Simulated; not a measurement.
ZnO:
```
ZnO
1.0
    0.00000     2.13376     2.13376
    2.13376     0.00000     2.13376
    2.13376     2.13376     0.00000
O Zn
1 1
Direct
  0.00000   0.00000   0.00000
  0.50000   0.50000   0.50000
```

Relaxed with r²SCAN. Independent-particle spectrum: no excitons, no local fields, no scissors shift; 0.1 eV broadening; ε₁ of the summed bands alone.

**Question.** Tabulate the dielectric function from r²SCAN (plane waves, PAW).

**Answer.** 

```tsv
E (eV)	ε₁ xx	ε₂ xx
0.0	4.45	0.00
0.3	4.45	0.00
0.6	4.47	0.00
0.9	4.50	0.00
1.2	4.55	0.00
1.5	4.62	0.00
1.8	4.71	0.00
2.1	4.83	0.00
2.4	5.00	0.00
2.7	5.26	0.00
3.0	5.89	0.18
3.3	5.93	0.94
3.6	5.80	1.31
3.9	5.67	1.60
4.2	5.56	1.84
4.5	5.45	2.05
4.8	5.34	2.24
5.1	5.26	2.41
5.4	5.21	2.59
5.7	5.22	2.81
6.0	5.38	3.21
6.3	4.60	4.39
6.6	3.70	3.87
6.9	3.51	3.41
7.2	3.61	3.07
7.5	4.00	2.85
7.8	5.12	2.85
8.1	5.97	6.79
8.4	1.51	6.74
8.7	0.48	4.97
9.0	0.46	3.62
9.3	0.89	2.69
9.6	1.56	2.53
9.9	1.90	2.71
10.2	2.10	2.75
10.5	2.15	3.21
10.8	1.70	3.44
11.1	1.28	3.17
11.4	1.11	2.71
11.7	1.39	2.30
12.0	1.83	2.20
```

**Question.** From ε at 4.5 eV (xx: 5.45 + 2.05i), find n, k, the normal reflectivity and the absorption coefficient.

**Answer.** n = 2.37, k = 0.432, R = 18 %, α = 2kE/ħc = 200000 cm⁻¹.

With all bands, ε∞ without local fields is 4.68.

Space group Fm-3m (rock salt). This is a known high-pressure phase of the composition, computed here at zero pressure and temperature. The r²SCAN relaxation kept the symmetry of its start; its stability against distortions is not shown here. The volume moved by 16 % from the start of the relaxation.

Potentials: the later of the program's two PAW sets.
